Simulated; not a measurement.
SiC (4H polytype, space group No. 186) at seven volumes, the unnamed program at the r²SCAN level (PAW), shape and atoms relaxed at each. One row is withheld.

```tsv
V (Å³/atom)	P (GPa)	gap on the k-mesh (eV)
9.402	25.73	2.64
9.712	?	?
10.022	7.36	2.61
10.332	0.00	2.60
10.642	-6.35	2.58
10.952	-11.84	2.57
11.261	-16.57	2.55
```

Problem. Fit the shown pressures and predict the withheld one.

Solution. P = (3/2)B₀(x^(7/2) − x^(5/2))[1 + (3/4)(B′ − 4)(x − 1)] with x = (V₀/V)^(2/3). Least squares on the six rows gives V₀ = 10.332 Å³/atom, B₀ = 227 GPa, B′ = 3.86. At V = 9.712, x = 1.0421 and P = 15.83 GPa. The run itself gave 15.87 GPa.

Problem. Do the same for the gap.

Solution. A parabola in y = ln(V/V₀) gives E_g = 2.60 + (-0.5)y + (-1)y² eV; at y = -0.0619 that is 2.63 eV. The run gave 2.63 eV.

Space group P6_3mc (4H polytype). Symmetry was held in the r²SCAN relaxation.

Potentials: the later of the program's two PAW sets.
